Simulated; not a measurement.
According to plane-wave PAW PBE, LaBi in the rock salt structure (Fm-3m) relaxes to a = 6.661 Å. Bi has 6 nearest neighbours from 3.33 Å (octahedral). Its formation energy from the elements is -1.06 eV/atom, with no fitted shifts.

Electronic character: metallic (no gap).

The bulk modulus is 47.2 GPa.

The workflow started from an entry of the Crystallography Open Database (COD). Whether it is the stable phase at ambient conditions was not checked. Symmetry was held in the PBE relaxation; whether a distortion lowers the energy is not shown. The references are the lowest solids computed at this level, not always the standard phases. Spin–orbit coupling is left out wherever it is not named.

Potentials: the later of the program's two PAW sets.
